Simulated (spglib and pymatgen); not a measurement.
# TePb in Pnma

Space group Pnma (No. 62); a = 8.500 Å, b = 4.648 Å, c = 7.068 Å, α = 90.00°, β = 90.00°, γ = 90.00°

```csv
atom,site,symmetry,x,y,z
Te,4c,.m.,0.1899,0.7500,0.1201
Pb,4c,.m.,0.4592,0.2500,0.2289
```

All Te atoms are moved by 0.15 Å along [001], the rest is kept.

Q: What space group results, and how do the sites split?

A: Orthorhombic, point group mm2 (order 4, from 8), Pearson symbol oP8. (No energy is implied.) Sites in one of the equivalent settings:

Space group Pmn2₁ (No. 31); a = 4.6485 Å, b = 8.4999 Å, c = 7.0684 Å, α = 90.00°, β = 90.00°, γ = 90.00°

```
atom  site  symmetry       x       y       z
----  ----  --------  ------  ------  ------
Te      2a       m..  0.0000  0.4399  0.6413
Te      2a       m..  0.5000  0.0601  0.4011
Pb      2a       m..  0.0000  0.2908  0.2289
Pb      2a       m..  0.0000  0.7908  0.2711
```

Coordinates from mp-685022 of the Materials Project (computed, not measured). Analysis: spglib and pymatgen, 0.01 Å.
